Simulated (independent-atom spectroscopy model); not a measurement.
Model calculation of the refractive index n = 1 − δ + i β from Henke atomic scattering factors, independent atoms; the tables cover 30 eV to 30 keV.

The intended calculation: Th₂Si₃Ir, density 9.918 g/cm³, photon energy 6403.8 eV.

**Question.** This was typed. What does the program do?

```yaml
formula: Th2Si3Ir
density: 9918   # g/cm3
photon_energy: 6403.8   # eV
```

**Answer.** It runs and returns δ = 3.893e-02, β = 6.594e-03. The density was typed in kg/m³, 1000 times too large, and δ and β scale with it. The sound input gives δ = 3.893e-05 and β = 6.594e-06.
